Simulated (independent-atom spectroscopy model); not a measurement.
X-ray reflectivity of CdTe / SrTiO₃ / Al₂O₃ / GaAs

Simulated: specular X-ray reflectivity by Parratt recursion with Névot-Croce roughness and Henke factors; no beam divergence or background; θ is the grazing angle of incidence, not 2θ. Photon energy 6930.3 eV; layers from the top.

| layer | density (g/cm³) | thickness (nm) | roughness of its top (nm) |
| --- | --- | --- | --- |
| CdTe | 5.06 | 4.07 | 0.14 |
| SrTiO₃ | 4.71 | 8.37 | 0.1 |
| Al₂O₃ | 3.83 | 47.3 | 0.77 |
| GaAs | 5.32 | substrate | 0.73 |

(θ (°), log₁₀ R): (0.070, -0.02), (0.090, -0.03), (0.110, -0.04), (0.130, -0.05), (0.150, -0.05), (0.170, -0.06), (0.190, -0.07), (0.210, -0.08), (0.230, -0.09), (0.250, -0.11), (0.270, -0.13), (0.290, -0.15), (0.310, -0.18), (0.330, -0.30), (0.350, -0.44), (0.370, -0.52), (0.390, -0.98), (0.410, -0.96), (0.430, -1.09), (0.450, -1.54), (0.470, -1.42), (0.490, -1.59), (0.510, -2.04), (0.530, -1.86), (0.550, -1.89), (0.570, -2.24), (0.590, -2.14), (0.610, -1.99), (0.630, -2.15), (0.650, -2.31), (0.670, -2.14), (0.690, -2.12), (0.710, -2.32), (0.730, -2.42), (0.750, -2.31), (0.770, -2.35), (0.790, -2.57), (0.810, -2.67), (0.830, -2.56), (0.850, -2.61)

The reflectivity stays below one half from 0.33° on. Away from its ends the grid shows 7 minima deeper than 0.02 in log₁₀ R, and log₁₀ R is -2.6 at 0.85°.
